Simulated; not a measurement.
Given:

Al4C3:
```yaml
crystal:
  lattice:
    - [1.66857, 0.96335, 8.31584]
    - [-1.66857, 0.96335, 8.31584]
    - [0.00000, -1.92670, 8.31584]
  atoms:
    - { symbol: Al, position: [0.86987, 0.86987, 0.86987] }
    - { symbol: Al, position: [0.13013, 0.13013, 0.13013] }
    - { symbol: Al, position: [0.70652, 0.70652, 0.70652] }
    - { symbol: Al, position: [0.29348, 0.29348, 0.29348] }
    - { symbol: C, position: [0.78325, 0.78325, 0.78325] }
    - { symbol: C, position: [0.21675, 0.21675, 0.21675] }
    - { symbol: C, position: [0.00000, 0.00000, 0.00000] }
```

This is the r²SCAN-relaxed structure.

Task: All from r²SCAN in a plane-wave PAW code, unless another level is named. Estimate the HSE06 gap on the r²SCAN cell.

Result: 2.16 eV.

Task: And the formation energy from the elements (no fitted shifts)?

Result: -0.22 eV/atom.

Task: Next, the weight of the conduction-edge state by species (Voronoi cells)?

Result: Al 69 %, C 31 %.

Task: What about the conduction-band minimum?

Result: at L (3 equivalent valleys).

Space group R-3m. The first step of the workflow began from a Materials Project structure, measured or hypothetical; the Crystallography Open Database files this formula in space group No. 166, but the cells were not matched. Its standing as an ambient phase is unchecked. Symmetry was held in the r²SCAN relaxation; whether a distortion lowers the energy is not shown. The references are the lowest solids computed at this level, not always the standard phases.

Potentials: the later of the program's two PAW sets.
